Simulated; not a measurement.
Mg₂SiNi₃:
```yaml
crystal:
  lattice:
    - [2.47515, 1.42903, 3.66069]
    - [-2.47515, 1.42903, 3.66069]
    - [0.00000, -2.85806, 3.66069]
  atoms:
    - { symbol: Mg, position: [0.12539, 0.12539, 0.12539] }
    - { symbol: Mg, position: [0.87461, 0.87461, 0.87461] }
    - { symbol: Si, position: [0.50000, 0.50000, 0.50000] }
    - { symbol: Ni, position: [0.50000, 0.50000, 0.00000] }
    - { symbol: Ni, position: [0.00000, 0.50000, 0.50000] }
    - { symbol: Ni, position: [0.50000, 0.00000, 0.50000] }
```

Relaxed with r²SCAN. Special points in fractions of this cell's reciprocal vectors: Γ (0.000, 0.000, 0.000); T (0.500, 0.500, 0.500); H2 (0.732, 0.268, 0.500); H0 (0.500, -0.268, 0.268); L (0.500, 0.000, 0.000); S0 (0.384, -0.384, 0.000); S2 (0.616, 0.000, 0.384); F (0.500, 0.000, 0.500).

**Question.** List the band energies nearest the Fermi level at these points for the unnamed program at the r²SCAN level (PAW).

**Answer.** In eV from the Fermi level; about four levels below and three above (degenerate sets whole), none deeper than 8.9 eV; points with the same levels are listed once.

```csv
k,below,above
Γ,-1.07 -1.07 -1.06 -0.92 -0.92,0.07 0.90 2.44
T,-0.91 -0.91 -0.78 -0.78,0.07 1.55 1.55
H2,-1.27 -1.21 -0.86 -0.61,1.40 1.75 3.14
L,-1.06 -0.90 -0.40 -0.33,0.70 1.29 2.05
S0,-1.19 -0.81 -0.47 -0.08,1.69 4.20 4.68
F,-1.12 -0.90 -0.59 -0.06,0.60 5.99 6.02
```

Space group R-3m. The workflow started from a Materials Project entry (that database holds measured and hypothetical structures alike); the Crystallography Open Database copy checked does not list it. Its standing as an ambient phase is unchecked. Symmetry was held in the r²SCAN relaxation; its stability against distortions is not shown here. No spin polarisation was allowed.

Potentials: the earlier of the program's two PAW sets. The files were generated under PBE; for other functionals the program regenerates the frozen cores, and for LDA and PBEsol the local potential too.
